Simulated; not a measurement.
Bi2Te3 — 209Bi NMR of the central transition

Cell: a computed structure from the Materials Project (it need not be an observed phase), ions relaxed with r2SCAN at fixed cell.

```
CELL_PARAMETERS angstrom
2.20907 1.27540 10.75243
-2.20907 1.27540 10.75243
0.00000 -2.55081 10.75243
ATOMIC_POSITIONS crystal
Bi 0.60306 0.60306 0.60306
Bi 0.39694 0.39694 0.39694
Te 0.78314 0.78314 0.78314
Te 0.00000 0.00000 0.00000
Te 0.21686 0.21686 0.21686
```

Atoms are numbered from 1 in the order listed; like atoms form one site, named after its first atom.

All values are calculated (DFT, r2SCAN, plane waves and PAW, scalar-relativistic, 500 eV cutoff, Γ-centred 9×9×9 k-points, Fermi–Dirac smearing 0.01 eV), not measured.

209Bi has I = 9/2 and Q = -516.0 mb (Pyykkö 2018); at 23.5 T its Larmor frequency is ν₀ = 163.6 MHz (from the bare nuclear moment; shielding lowers the observed one by a per cent or two). Only the quadrupole interaction is simulated: positions count from each site's isotropic chemical shift, and J coupling is left out, as are shift anisotropy and dipolar coupling, which fast spinning averages.

(1) Simulate the second-order pattern (fast magic-angle spinning, Gaussian broadening 0.4 kHz) of site Bi (6 Te at 3.07–3.27 Å).

Results:

(1) The calculation gives C_Q = -26.9 MHz and η = 0.00, so ν_Q = 1.12 MHz and the centre of gravity lies at -37.4 ppm (-6.13 kHz).

```json
{"offset (kHz)": "-15.97", "height": "0"}
{"offset (kHz)": "-15.60", "height": "0"}
{"offset (kHz)": "-15.22", "height": "3"}
{"offset (kHz)": "-14.85", "height": "4"}
{"offset (kHz)": "-14.47", "height": "4"}
{"offset (kHz)": "-14.10", "height": "4"}
{"offset (kHz)": "-13.72", "height": "5"}
{"offset (kHz)": "-13.35", "height": "5"}
{"offset (kHz)": "-12.97", "height": "5"}
{"offset (kHz)": "-12.59", "height": "5"}
{"offset (kHz)": "-12.22", "height": "5"}
{"offset (kHz)": "-11.84", "height": "5"}
{"offset (kHz)": "-11.47", "height": "5"}
{"offset (kHz)": "-11.09", "height": "5"}
{"offset (kHz)": "-10.72", "height": "6"}
{"offset (kHz)": "-10.34", "height": "6"}
{"offset (kHz)": "-9.97", "height": "11"}
{"offset (kHz)": "-9.59", "height": "66"}
{"offset (kHz)": "-9.22", "height": "71"}
{"offset (kHz)": "-8.84", "height": "48"}
{"offset (kHz)": "-8.47", "height": "41"}
{"offset (kHz)": "-8.09", "height": "37"}
{"offset (kHz)": "-7.72", "height": "35"}
{"offset (kHz)": "-7.34", "height": "33"}
{"offset (kHz)": "-6.97", "height": "33"}
{"offset (kHz)": "-6.59", "height": "32"}
{"offset (kHz)": "-6.22", "height": "32"}
{"offset (kHz)": "-5.84", "height": "32"}
{"offset (kHz)": "-5.47", "height": "33"}
{"offset (kHz)": "-5.09", "height": "34"}
{"offset (kHz)": "-4.72", "height": "35"}
{"offset (kHz)": "-4.34", "height": "37"}
{"offset (kHz)": "-3.97", "height": "39"}
{"offset (kHz)": "-3.59", "height": "43"}
{"offset (kHz)": "-3.22", "height": "50"}
{"offset (kHz)": "-2.84", "height": "63"}
{"offset (kHz)": "-2.47", "height": "100"}
{"offset (kHz)": "-2.09", "height": "66"}
{"offset (kHz)": "-1.72", "height": "3"}
{"offset (kHz)": "-1.34", "height": "0"}
```

An axis of threefold or higher order runs through Bi, so V_zz lies along it and η is zero.

Spin–orbit coupling is left out, which by the program's warning shifts gradients at and beside heavy atoms such as Bi by some per cent, and by up to a factor of two. Newer work puts Q(²⁰⁹Bi) near −420 mb, which would lower these couplings by about a fifth.

Timing: the run behind this (5 atoms in its input) took 9.6 min of wall time on one thread of Arm Neoverse N1, with a peak memory of 1.6 GiB. Command: `dft run input.yaml --threads 1 --pin off --max-ram 3072MiB --backend cpu --events-out ev --progress --plain --runs-dir out`. The host was shared with other jobs. The program was a development build.
